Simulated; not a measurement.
Consider the following.

BeTe:
```cif
data_Be4Te4
_chemical_formula_sum 'Be4 Te4'
_space_group_name_H-M_alt 'C2/c'
_space_group_IT_number 15
_space_group_name_Hall '-C 2yc'
_cell_length_a 6.55655
_cell_length_b 3.85239
_cell_length_c 6.60557
_cell_angle_alpha 90.000
_cell_angle_beta 110.015
_cell_angle_gamma 90.000
loop_
_atom_site_label
_atom_site_type_symbol
_atom_site_symmetry_multiplicity
_atom_site_Wyckoff_symbol
_atom_site_fract_x
_atom_site_fract_y
_atom_site_fract_z
_atom_site_occupancy
Be1 Be 4 d 0.25000 0.25000 0.50000 1
Te1 Te 4 e 0.00000 0.69813 0.25000 1
```
(The calculation used a cell of 4 atoms; values per cell refer to that cell.)

This is the PBE-relaxed structure.

### Question
All from DFT-PBE with PAW potentials, unless another level is named. Predict the electronic character.

### Answer
metallic (no gap).

### Question
Next, the formation energy from the elements (no fitted shifts)?

### Answer
0.15 eV/atom.

### Question
What about the density of states at the Fermi level?

### Answer
0.23 states/eV per atom (mean over ±0.08 eV).

The cell is a constructed one: a structure type filled with these elements; neither database checked (COD, Materials Project) lists it. COD files the formula under space group No. 216, so this cell is another polymorph or a model. Its standing as an ambient phase is unchecked. The cell was relaxed with PBE under the symmetry of its start; whether a distortion lowers the energy is not shown. The references are the lowest solids computed at this level, not always the standard phases. Scalar-relativistic: spin–orbit coupling is off unless named, which matters more the heavier the elements.

Potentials: the later of the program's two PAW sets.
